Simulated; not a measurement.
## Pd$_{2}$C: reading a single point

```
CELL_PARAMETERS angstrom
0.00000 3.63736 0.00000
3.63736 0.00000 0.00000
1.81868 1.81868 -2.74691
ATOMIC_POSITIONS crystal
Pd 0.75000 0.25000 0.50000
Pd 0.25000 0.75000 0.50000
C 0.00000 0.00000 0.00000
```

The numbers come from plane-wave PAW DFT: PBE, no spin polarisation, 420 eV, 9×9×9 Γ-centred k points, gaussian occupations (width 0.0127 eV). Nothing was relaxed.

**Electronic structure.** It is a metal, with about 1.2 states/eV a cell as the mean within 0.25 eV of the Fermi level, mostly Pd d (52 %) and C p (37 %).
**Formation energy.** 0.89 eV an atom against the elements' usual phases (free molecules for gases, crystals otherwise, with no correction for O₂ or N₂), so at this geometry it isn't bound against them. Relaxing would lower it.
**Stress.** The pressure is 12.5 GPa (compression positive), so with the atoms held at these fractions the cell would first expand. The principal stresses 3.4, 17.0, 17.0 GPa differ, so its shape would change too.
**Contacts.** Pd–C at 2.28 Å: least valence density 0.51 e/Å³ and ELF 0.34 there. Pd–Pd at 2.57 Å: least valence density 0.40 e/Å³ and ELF 0.20 there. These are pseudo-fields; inside the PAW spheres they differ from the all-electron ones.

Origin: a known structure type with other elements, at an estimated volume, so it need not be a known compound.

Run time: the run behind this (3 atoms in its input) needed 17 s of wall time on one thread (processor not recorded). The program was a development build.
